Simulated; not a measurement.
## Is this K₃Ba₂Ir₂ stable against decomposition?

Computed with DFT PBE, scalar-relativistic, plane waves, PAW. All cells share a 420 eV cutoff and Γ-centred k meshes spaced about 0.3 Å⁻¹ or finer (0.25 for metals, 2π included). No spin polarisation.

Formation energies are uncorrected and refer to the elements' standard structures at the same level.

Temperature and zero-point effects are left out. These runs have no spin–orbit coupling, which can matter for Ir.

The competitors are the elements and 1 reference phase of this chemical system (from databases or known types: K3Ba), relaxed at the same level; other known phases may be missing.

The candidate was reached from: a cell proposed by chemical analogy.

```yaml
crystal:
  lattice:
    - [4.45456, 0.00000, 0.00000]
    - [-2.22728, 3.85776, 0.00000]
    - [0.00000, 0.00000, 20.54135]
  atoms:
    - { symbol: K, position: [0.33333, 0.66667, 0.69220] }
    - { symbol: K, position: [0.00000, 0.00000, 0.50000] }
    - { symbol: K, position: [0.66667, 0.33333, 0.30780] }
    - { symbol: Ba, position: [0.00000, 0.00000, 0.10040] }
    - { symbol: Ba, position: [0.00000, 0.00000, 0.89960] }
    - { symbol: Ir, position: [0.33333, 0.66667, 0.99996] }
    - { symbol: Ir, position: [0.66667, 0.33333, 0.00003] }
```

Problem. Where does it stand against these competitors?

Solution. Stable against them. Its formation energy is -0.138 eV/atom. The lowest competing mixture at this composition is this:

```json
{"phase": "K", "space group": "-", "source": "element", "share of atoms": "0.4286", "ΔE_f (eV/atom)": "-0.0013"}
{"phase": "Ba", "space group": "-", "source": "element", "share of atoms": "0.2857", "ΔE_f (eV/atom)": "-0.0014"}
{"phase": "Ir", "space group": "-", "source": "element", "share of atoms": "0.2857", "ΔE_f (eV/atom)": "0.000"}
```

The lowest database cells of K (-0.0013) and Ba (-0.0014) lie slightly below the reference, hence the non-zero entries.

The mixture lies at -0.001 eV/atom, and the candidate lies 137 meV/atom below it. So it is stable against the phases compared, though an unlisted phase or errors of the functional could undo that. Phonons aren't part of this comparison.
